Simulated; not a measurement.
What moves the field gradients of ZnBiF5?

Cell of run 1: a computed structure from the Materials Project (it need not be an observed phase), taken as it stands.

Space group C2/c (No. 15); a = 9.3665, b = 6.8103, c = 8.5978 Å, β = 117.97°.

```
site  Wyckoff  site symmetry       x       y       z
  Zn       4e              2  0.5000  0.0081  0.7500
  Bi       4a             -1  0.0000  0.0000  0.5000
  F5       4e              2  0.5000  0.6396  0.2500
  F7       8f              1  0.2697  0.9430  0.1470
  F9       8f              1  0.5253  0.1899  0.4354
```

One atom of each set is listed; the run and its k-mesh use a cell of 14 atoms with edges of 5.79, 5.79, 8.60 Å.

All runs are DFT with the program (plane waves and PAW, scalar-relativistic unless spin–orbit coupling is named, Γ-centred meshes, Fermi–Dirac smearing where given) in this cell.

Run 1: PBE, gradients read without the response of the cores, atoms as given; 420 eV, 4×4×3 k-points, smearing 0.02 eV.
Run 2: r2SCAN, gradients read without the response of the cores, atoms as given; 500 eV, 4×4×3 k-points, smearing 0.02 eV.
Run 3: PBE with spin–orbit coupling, gradients read without the response of the cores, atoms as given; 420 eV, 4×4×3 k-points, smearing 0.02 eV.

```
run   Zn V_zz (η)    Bi V_zz (η)   F5 V_zz (η)   F7 V_zz (η)   F9 V_zz (η)
  1  -6.16 (0.12)  -15.61 (0.89)  -7.83 (0.57)  12.91 (0.03)   9.90 (0.34)
  2             ?              ?             ?             ?             ?
  3  -6.12 (0.13)  -16.03 (0.89)  -8.11 (0.61)  13.22 (0.03)  10.23 (0.33)
```

V_zz in 10²¹ V/m².

(1) Estimate the row of run 2.

Results:

(1) Zn: -6.22 (0.12); Bi: -15.33 (0.95); F5: -7.50 (0.56); F7: 12.21 (0.04); F9: 9.31 (0.35). It lies nearest to run 1, from whose tensors on these sites it differs by 0.70 at most (largest principal value of the difference, on F7). Taken one at a time, the functional (r2SCAN with its higher cutoff) moves the tensors on these sites by up to 0.70 (largest principal value of the change, on F7), spin–orbit coupling by 0.43 (Bi).

In runs 1, 2, 3 the atoms aren't at the calculated equilibrium (largest force 0.34, 0.43, 0.37 eV/Å).

Cost: 3 timed runs behind this (inputs of 14 atoms) needed 12 s to 2.3 min of wall time each, on one thread of AMD EPYC 9R14 (Zen 4). Launch command: `dft run input.yaml --threads 1 --pin off --max-ram 3072MiB --backend cpu --events-out ev --progress --plain --runs-dir out`. The hosts were shared with other jobs. The program was a development build.
